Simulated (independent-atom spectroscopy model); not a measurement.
## Eu₃B₂Pt₇: microprobe k-ratios

Material: Eu₃B₂Pt₇, density 15.046 g/cm³ (from a cell in the Crystallography Open Database). k-ratios are calculated against notional pure-element standards by Monte Carlo with 8000 tracks; absorption is included, secondary fluorescence is not, and H to Be give no line. Absorption of lines under 1 keV comes from tables that are poor there, so their k-ratios are uncertain by tens of per cent; lines near an edge of the matrix are ill-defined too.

Input settings:

```yaml
task: "epma"
elements: ["Eu", "B", "Pt"]
counts: [3, 2, 7]
density: 15.046   # g/cm^3
beam_energy: 15.0   # keV
take_off_angle: 40   # deg
```

Beam 15 keV at normal incidence, take-off angle 40°.

| line | mass share (%) | k-ratio | k / mass fraction | escaping fraction | mean depth (nm) |
| --- | --- | --- | --- | --- | --- |
| Eu Lα | 24.7 | 0.249 | 1.01 | 0.92 | 93 |
| B Kα | 1.2 | 0.00962 | 0.82 | 0.15 | 140 |
| Pt Mα | 74.1 | 0.640 | 0.86 | 0.68 | 120 |

Run: 0.63 s of CPU time on 1 thread of Intel(R) Xeon(R) Processor @ 2.60GHz (shared host), peak memory 0.87 GiB. The time includes the standards where they had not yet been cached.
